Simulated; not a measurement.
# ThH in the rocksalt structure

Computed with an electronic-structure code (plane waves, PAW, 420 eV cutoff): PBEsol, scalar-relativistic, no spin polarisation, 10×10×10 k-mesh, Gaussian smearing of 0.05 eV; PAW files: the program's generated set soft_2.

```yaml
crystal:
  lattice:
    - [0.00000, 2.55567, 2.55567]
    - [2.55567, 0.00000, 2.55567]
    - [2.55567, 2.55567, 0.00000]
  atoms:
    - { symbol: Th, position: [0.50000, 0.50000, 0.50000] }
    - { symbol: H, position: [0.00000, 0.00000, 0.00000] }
```

This is a trial structure made by placing the elements on a prototype's sites, so it needn't be the stable form.

The cell has space group Fm-3m (read at 0.01 Å). In it the stress is 0.00, 0.00, 0.00, 0.00, 0.00, 0.00 GPa and the largest force component 0.000 eV/Å. Each change below starts from this cell, without further relaxation. Stress is in GPa, positive in compression, in the order xx, yy, zz, yz, xz, xy; energies are counted from the cell above and are free energies with the smearing's entropy, which match forces and stress in a metal.

Question: What happens when atom 1 (Th) is moved by 0.20 Å along z?

Answer: The energy changes by 36.2 meV per cell, and the force on it along the shift is -0.390 eV/Å (−F/u = 1.95 eV/Å²). Stress: -0.51, -0.51, 2.38, 0.00, 0.00, 0.00.
| atom | Fx (eV/Å) | Fy | Fz |
| --- | --- | --- | --- |
| Th1 | 0.000 | 0.000 | -0.390 |
| H2 | 0.000 | 0.000 | 0.390 |
In a harmonic crystal the energy would rise by −½F·u = ½ × 1.95 × 0.20² eV = 39.0 meV, close to the run's value; the rest is anharmonic or numerical.

Question: What stress follows from an engineering strain of -1 % in yz, atoms carried along?

Answer: 0.02, -0.03, -0.03, 0.37, 0.00, 0.00 GPa; the energy changes by 0.4 meV per cell.
The change of the stress over the strain gives a clamped-atom stiffness of about 37 GPa for this component.

No spin–orbit coupling, a notable omission for heavy elements. The cell is a metal with an odd number of electrons, and spin polarisation wasn't tried.

Timing: 3 timed runs behind this (PBEsol single point; inputs of 2 atoms) needed 0.9 to 1.3 s of wall time each, on 4 threads of Arm Neoverse V2. Launch command: `dft run input.yaml --threads 4 --pin off --max-ram 4096MiB --backend cpu --events-out ev --progress --plain --runs-dir out`. The hosts were shared with other jobs. The program was a development build.
